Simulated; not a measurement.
Input:

Starting cell, TiO2 (anatase):

```xyz
6
Lattice="-1.8697 1.8697 4.7276 1.8697 -1.8697 4.7276 1.8697 1.8697 -4.7276" Properties=species:S:1:pos:R:3 pbc="T T T"
Ti     0.0000     1.8697     2.3638
Ti     0.0000     0.0000     0.0000
O      0.0000     1.8697     4.3303
O      1.8697     1.8697     2.7611
O      0.0000     1.8697     0.3973
O      1.8697     1.8697    -2.7611
```

A phonon eigenvector at Γ is frozen into this cell: atom i moves by Q times the vector below, so Q is the largest atomic displacement, in Å. The cell is held. It is one choice among 2 degenerate patterns.

```tsv
atom	x	y	z
Ti1	0.000	-1.000	0.000
Ti2	0.000	1.000	0.000
O3	0.000	-0.371	0.000
O4	0.000	0.371	0.000
O5	0.000	0.084	0.000
O6	0.000	-0.084	0.000
```

These are LDA (plane waves to 420 eV, PAW, scalar-relativistic) values and carry that method's errors. k mesh 12×12×12 (Γ-centred), Fermi-Dirac smearing 0.05 eV. The energy includes the smearing's −TS. The relaxation of TiO2 began in C2/c and ended in this group. TiO2 is run without spin polarisation. TiO2 was relaxed with its symmetry unable to fall. ΔE is measured from the undisplaced structure.

The scan covers Q from -0.180 to 0.180 Å in 13 points.

Is the energy the same for equal positive and negative displacements?

Even: the same for both signs.

Which space group does the distorted structure have?

C2/m (No. 12), lowered from I4_1/amd.

What is the energy change at Q = 0.180 Å?

225.7 meV/cell.

What harmonic wavenumber does the curvature at Q = 0 give?

150 cm⁻¹.

(For displaced atoms, the force is minus the slope of the energy, and its curvature is a force constant, which sets phonon frequencies.)
